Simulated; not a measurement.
Here is the system:

DyHSe:
```
CELL_PARAMETERS angstrom
      3.82561     0.00000     0.00000
     -1.91280     3.31307     0.00000
      0.00000     0.00000     3.91215
ATOMIC_POSITIONS crystal
  Dy 0.00000 0.00000 0.00000
  H  0.33333 0.66667 0.00000
  Se 0.66667 0.33333 0.50000
```
The run started spin-polarised and ended ferromagnetic, with 5.0 μB per cell.

This is the r²SCAN-relaxed structure.

Q: All from r²SCAN in a plane-wave PAW code, unless another level is named. Estimate the smallest direct gap on the standard path.

A: 0.45 eV.

Q: Next, the band gap?

A: 0.13 eV (indirect).

Q: What about the valence-band maximum?

A: at A.

Q: What about the conduction-band minimum?

A: at Γ.

Space group P-6m2. The first step of the workflow began from a Materials Project structure, measured or hypothetical; the Crystallography Open Database copy checked does not list it. Whether it is the stable phase at ambient conditions was not checked. Symmetry was held in the r²SCAN relaxation; whether a distortion lowers the energy is not shown. Magnetic state: ferromagnetic, the only order run, not a proven ground state. The cell computed holds one magnetic atom, so no antiferromagnetic order was within reach. Caveat: open 4f shells can settle in a state that is not the lowest. Other orbital occupations within this spin state were not tried. No Hubbard U is applied. Spin–orbit coupling is left out wherever it is not named.

Potentials: the later of the program's two PAW sets.
